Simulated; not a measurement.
Formation energies at 0 K from PBEsol (plane waves, PAW), against the elements in the same set-up, with no fitted corrections:

```tsv
phase	ΔH_f (eV/atom)
Hf6O, P-31m (Hf on 6k, O on 1a)	-0.812
Hf2O3, P-4m2 (Hf on 2g, O on 1a, O on 1b, O on 1d)	-2.908
HfO2, P2_1/c (Hf on 4e, O on 4e, O on 4e)	-3.517
```

Q: Is Hf2O, P6_3/mmc (Hf on 4f, O on 2b) stable against these phases and the elements? Estimate its formation energy too.

A: Its ΔH_f is -1.602 eV/atom. The lowest competing mixture is 0.64 Hf6O + 0.36 HfO2 (fractions of atoms) at -1.795 eV/atom, so it lies 194 meV/atom above it and would decompose. The full set behind this holds at least three quarters of the ordered compounds of these elements in the selection from the Crystallography Open Database that was checked; others could change the result.

Typed or built starts, not in the databases checked: Hf2O, P6_3/mmc (Hf on 4f, O on 2b); Hf6O, P-31m (Hf on 6k, O on 1a); Hf2O3, P-4m2 (Hf on 2g, O on 1a, O on 1b, O on 1d). All cells were relaxed under the symmetry of their starts (and spin orders); stability against distortions was not tested throughout. Named crystals with no word on spin ran without spin polarisation. Spin–orbit coupling is left out wherever it is not named.

Potentials: the earlier of the program's two PAW sets. The files were generated under PBE; for other functionals the program regenerates the frozen cores, and for LDA and PBEsol the local potential too.

Formation energies count from the lowest solids of the elements computed at the same level, not from gases.
